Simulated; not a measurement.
Hf$_{2}$AlB$_{2}$:
```
CELL_PARAMETERS angstrom
      3.13290     0.00000     0.00000
     -1.56645     2.71317     0.00000
      0.00000     0.00000     8.07590
ATOMIC_POSITIONS crystal
  Hf 0.33333 0.66667 0.70751
  Hf 0.33333 0.66667 0.29249
  Al 0.00000 0.00000 0.00000
  B  0.00000 0.00000 0.50000
  B  0.66667 0.33333 0.50000
```

Relaxed with PBEsol. Special points in fractions of this cell's reciprocal vectors: Γ (0.000, 0.000, 0.000); M (0.500, 0.000, 0.000); K (0.333, 0.333, 0.000); A (0.000, 0.000, 0.500); L (0.500, 0.000, 0.500); H (0.333, 0.333, 0.500).

**Question.** List the band energies nearest the Fermi level at these points for PBEsol in a plane-wave PAW code.

**Answer.** In eV from the Fermi level; about four levels below and three above (degenerate sets whole), none deeper than 8.9 eV; points with the same levels are listed once.

| k | below | above |
|---|---|---|
| Γ | -2.46 -1.92 -1.92 -1.40 | 1.64 1.64 1.77 1.77 |
| M | -3.01 -2.63 -1.76 -0.25 | 2.44 3.32 4.14 |
| K | -2.31 -2.30 -1.82 -1.11 -0.66 | 0.31 2.54 2.79 |
| A | -3.71 -1.91 -1.91 -0.65 | 1.63 1.69 1.69 |
| L | -2.27 -2.00 -1.82 -0.47 | 1.70 2.80 4.31 |
| H | -2.31 -1.79 -1.46 -0.86 | 0.01 3.23 3.92 |

Space group P-6m2. The start of the workflow was typed in or built on a structure type; neither database checked (COD, Materials Project) lists it. Its standing as an ambient phase is unchecked. The PBEsol relaxation kept the symmetry of its start; its stability against distortions is not shown here. The run is not spin-polarised. Scalar-relativistic: spin–orbit coupling is off unless named, which matters more the heavier the elements.

Potentials: the earlier of the program's two PAW sets. The files were generated under PBE; for other functionals the program regenerates the frozen cores, and for LDA and PBEsol the local potential too.
